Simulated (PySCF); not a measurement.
A molecule has these computed properties:

| Property | Value |
|---|---|
| orbital gap (PBE0/def2-TZVP, PySCF; gas phase, geometry PBE-D3(BJ)/def2-SVP) | 7.23 eV |
| orbital gap (ωB97X/def2-TZVP, PySCF; gas phase, geometry PBE0-D3(BJ)/def2-SVP) | 11.41 eV |
| highest occupied level (PBE/def2-TZVP, PySCF; gas phase, geometry PBE-D3(BJ)/def2-SVP) | -5.95 eV |
| orbital gap (PBE/def2-TZVP, PySCF; gas phase, geometry PBE-D3(BJ)/def2-SVP) | 5.33 eV |
| highest occupied level (ωB97X/def2-TZVP, PySCF; gas phase, geometry PBE0-D3(BJ)/def2-SVP) | -9.23 eV |
| highest occupied level (PBE0/def2-TZVP, PySCF; gas phase, geometry PBE-D3(BJ)/def2-SVP) | -7.02 eV |

Task: Identify it.
A) CH4BrFOSi (SMILES C[Si](O)(F)Br)
B) H3AsF2Si (SMILES F[SiH](F)[AsH2])
C) C4H11As (SMILES CC(C)(C)[AsH2])
D) C3H7BrMg (SMILES C[CH](C)[Mg][Br])

Result: C, C4H11As (SMILES CC(C)(C)[AsH2]). The others differ: C3H7BrMg (SMILES C[CH](C)[Mg][Br]) has orbital gap 3.67 eV (PBE/def2-TZVP, PySCF; gas phase, geometry B3LYP-D3(BJ)/def2-SVP) and orbital gap 5.44 eV (PBE0/def2-TZVP, PySCF; gas phase, geometry B3LYP-D3(BJ)/def2-SVP); H3AsF2Si (SMILES F[SiH](F)[AsH2]) has highest occupied level -6.90 eV (PBE/def2-TZVP, PySCF; gas phase, geometry B3LYP-D3(BJ)/def2-SVP) and highest occupied level -8.03 eV (PBE0/def2-TZVP, PySCF; gas phase, geometry B3LYP-D3(BJ)/def2-SVP); CH4BrFOSi (SMILES C[Si](O)(F)Br) has orbital gap 6.74 eV (PBE/def2-TZVP, PySCF) and highest occupied level -7.30 eV (PBE/def2-TZVP, PySCF).
